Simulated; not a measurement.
Relaxed-ion elastic tensor of TaAl (rock salt, space group No. 225) in GPa (Voigt order), PBEsol in a plane-wave PAW code; density 9.65 g/cm³, 17.89 Å³ per atom.

```
 352  19.4  19.4   0.0   0.0   0.0
19.4   352  19.4   0.0   0.0   0.0
19.4  19.4   352   0.0   0.0   0.0
 0.0   0.0   0.0  -4.4   0.0   0.0
 0.0   0.0   0.0   0.0  -4.4   0.0
 0.0   0.0   0.0   0.0   0.0  -4.4
```

**Question.** Is the crystal mechanically stable?

**Answer.** No: the smallest eigenvalue of C is -4.4 GPa.

Space group Fm-3m (rock salt). The start of the workflow was typed in or built on a structure type; neither database checked (COD, Materials Project) lists it. Whether it is the stable phase at ambient conditions was not checked. The PBEsol relaxation kept the symmetry of its start. At this level the phase is mechanically unstable. No spin polarisation was allowed. Its formation energy is positive at this level, so the cell may be metastable or incomplete. As this level gives no gap, shear constants depend on the k-mesh and smearing (Fermi–Dirac, 0.1 eV here). Spin–orbit coupling is left out wherever it is not named.

Potentials: the earlier of the program's two PAW sets. The files were generated under PBE; for other functionals the program regenerates the frozen cores, and for LDA and PBEsol the local potential too.
